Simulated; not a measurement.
# SnC2S2N2: field gradients at two levels of theory

Cell: an entry of the Crystallography Open Database (COD) whose atoms were relaxed with PBE, the cell held.

Space group P-1 (No. 2); a = 4.9240, b = 5.6650, c = 10.2420 Å, α = 100.62°, β = 96.87°, γ = 93.33°.

| site | Wyckoff | site symmetry | x | y | z |
| --- | --- | --- | --- | --- | --- |
| Sn | 2i | 1 | 0.1732 | 0.1932 | 0.7426 |
| C3 | 2i | 1 | 0.8107 | 0.6024 | 0.6259 |
| C5 | 2i | 1 | 0.2011 | 0.7501 | 0.9979 |
| S7 | 2i | 1 | 0.7358 | 0.8637 | 0.5932 |
| S9 | 2i | 1 | 0.3737 | 0.7186 | 0.8710 |
| N11 | 2i | 1 | 0.0840 | 0.7761 | 0.0930 |
| N13 | 2i | 1 | 0.8549 | 0.4103 | 0.6488 |

One atom of each set is listed.

First run. Computed with an electronic-structure code: DFT, PBE, plane waves and PAW, scalar-relativistic, 420 eV cutoff, Γ-centred 6×5×3 k-points, Fermi–Dirac smearing 0.02 eV.

```json
{"site": "Sn", "V_zz (10²¹ V/m²)": "-13.80", "η": "0.15"}
{"site": "C3", "V_zz (10²¹ V/m²)": "-2.97", "η": "0.08"}
{"site": "C5", "V_zz (10²¹ V/m²)": "-2.90", "η": "0.01"}
{"site": "S7", "V_zz (10²¹ V/m²)": "19.61", "η": "0.38"}
{"site": "S9", "V_zz (10²¹ V/m²)": "19.41", "η": "0.28"}
{"site": "N11", "V_zz (10²¹ V/m²)": "-1.34", "η": "0.39"}
{"site": "N13", "V_zz (10²¹ V/m²)": "-2.75", "η": "0.49"}
```

Second run. The same atoms and settings, except that the functional is r2SCAN and the cutoff is 500 eV.

Question: Given the first result, estimate the second.

Answer: 

```tsv
site	V_zz	η	change of V_zz
Sn	-14.88	0.12	-1.08
C3	-3.35	0.08	-0.38
C5	-3.28	0.01	-0.38
S7	20.0	0.37	+0.41
S9	19.85	0.25	+0.44
N11	-1.33	0.36	+0.01
N13	-2.75	0.47	0.00
```

The largest change of V_zz is on Sn, from -13.80 to -14.88. In per cent, |V_zz| changes by +8 on Sn, +13 on C, +2 on S, 0 on N (all sites that start above 0.5). Isomer shifts (Sn against SnO₂, from the density at the nucleus and a line fitted to measured compounds for each functional; the lines scatter by about 0.1 mm/s, so smaller changes between functionals mean little): Sn 3.61 → 3.61 mm/s.

Without spin–orbit coupling (the program notes it for Sn) the gradients can shift by some per cent, and by up to a factor of two, as the program warns. The database entry as given showed forces above 3 eV/Å or a pressure above 30 GPa, though relaxing it moves no atom far.
For the second run: The largest force is 0.7 eV/Å, so the atoms aren't at the calculated equilibrium and relaxing them would move these values. With these PAW files V_zz is typically within 2 to 3 % of all-electron values, but misses above 10 % occur on Sn.

Of two timed runs behind this (inputs of 14 atoms), the shorter took 2.4 min of wall time and the longer 5.5 min, on one thread of Arm Neoverse V2. Launch command: `dft run input.yaml --threads 1 --pin off --max-ram 3072MiB --backend cpu --events-out ev --progress --plain --runs-dir out`. The hosts were shared with other jobs. The program was a development build.
